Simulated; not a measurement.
NaCl (NiAs type, space group No. 194) at seven volumes, DFT-PBEsol with PAW potentials, shape and atoms relaxed at each. One row is withheld.

```csv
V (Å³/atom),P (GPa),gap on the k-mesh (eV)
20.473,2.87,4.74
21.148,1.75,4.61
21.823,0.80,4.49
22.498,0.00,4.39
23.172,-0.67,4.29
23.847,?,?
24.522,-1.73,4.11
```

Question: Fit the shown pressures and predict the withheld one.

Answer: Third-order Birch–Murnaghan: P = (3/2)B₀(x^(7/2) − x^(5/2))[1 + (3/4)(B′ − 4)(x − 1)] with x = (V₀/V)^(2/3). Least squares on the six rows gives V₀ = 22.500 Å³/atom, B₀ = 24.47 GPa, B′ = 4.59. At V = 23.847, x = 0.9620 and P = -1.25 GPa. The run itself gave -1.25 GPa.

Question: Do the same for the gap.

Answer: A parabola in y = ln(V/V₀) gives E_g = 4.39 + (-3.4)y + (3)y² eV; at y = 0.0581 that is 4.20 eV. The run gave 4.20 eV.

Space group P6_3/mmc (NiAs type). The first step of the workflow began from a Materials Project structure, measured or hypothetical; the Crystallography Open Database copy checked does not list it. It is not the phase usual at ambient conditions (space group No. 225). The PBEsol relaxation kept the symmetry of its start; whether a distortion lowers the energy is not shown.

Potentials: the earlier of the program's two PAW sets. The files were generated under PBE; for other functionals the program regenerates the frozen cores, and for LDA and PBEsol the local potential too.
